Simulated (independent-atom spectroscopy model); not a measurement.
In₅AgS₈: electron backscattering and penetration

Material: In₅AgS₈, density 4.835 g/cm³ (from a DFT-relaxed cell). Monte Carlo simulation with 6000 electron tracks, free-atom Dirac elastic cross sections and the Joy-Luo stopping power; no straggling, secondaries or channelling.

Beam tilt 70° from the normal.

```
beam (keV)  backscatter coefficient  mean exit energy / beam energy  depth holding 99 % of tracks (nm)  median deposition depth (nm)  radius holding 90 % of exits (nm)
         3                     0.59                            0.78                                 83                            17                                 53
        15                     0.61                            0.83                               1000                           260                                600
        25                     0.62                            0.83                               2400                           610                               1400
```

Run: 0.73 s of CPU time on 1 thread of Intel(R) Xeon(R) Processor @ 2.60GHz (shared host), peak memory 0.87 GiB.
